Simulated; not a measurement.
Monolayer Mo2CTe2 (M2XT2 MXene (hcp sites)-type, P-3m1 in the vacuum cell, 5 atoms) under equal strain ε along x and y, atoms relaxed, DFT-PBE with PAW potentials. Strained cells keep size and symmetry, so buckling is not allowed; words on stability below refer to the unstrained layer.

| ε (%) | tension xx (N/m) |
|---|---|
| -4 | ? |
| -2 | -6.00 |
| 0 | 0.00 |
| 2 | 4.77 |
| 4 | 8.67 |

Problem. Fit the shown tensions and predict the withheld one.

Solution. A parabola gives σ = -0.05 + 270.2ε + (-1312)ε² N/m, whose slope estimates C11 + C12. At ε = -0.04 that is -12.96 N/m. The run itself gave -13.06 N/m.

The layer was typed in or built on a layer type; whether it exists free-standing was not checked. The PBE relaxation kept the symmetry of its start; whether a distortion lowers the energy is not shown. No spin polarisation was allowed. Scalar-relativistic: spin–orbit coupling is off unless named, which matters more the heavier the elements.

Potentials: the later of the program's two PAW sets.
